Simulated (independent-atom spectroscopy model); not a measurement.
Model calculation of the refractive index n = 1 − δ + i β from Henke atomic scattering factors, independent atoms; the tables cover 30 eV to 30 keV.

The intended calculation: In₂O₃, density 7.18 g/cm³, photon energy 1486.7 eV.

Task: This was typed. What does the program do?

```yaml
formula: In2O3
density: 7.18   # g/cm3
photon_energy: 5   # eV
```

Result: It refuses the input: photon energy outside the tables. The typed 5 eV is below 30 eV. The sound input gives δ = 5.434e-04 and β = 1.381e-04.
